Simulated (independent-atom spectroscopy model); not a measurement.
Model calculation of the refractive index n = 1 − δ + i β from Henke atomic scattering factors, independent atoms; the tables cover 30 eV to 30 keV.

The intended calculation: In₂Ag, density 8.479 g/cm³, photon energy 5414.7 eV.

Q: The run returned δ = 5.028e-02 and β = 9.708e-03. What was wrong with the input?

A: The density was typed in kg/m³, 1000 times too large, and δ and β scale with it. The sound input gives δ = 5.028e-05 and β = 9.708e-06. The typed input was:

```yaml
formula: In2Ag
density: 8479   # g/cm3
photon_energy: 5414.7   # eV
```
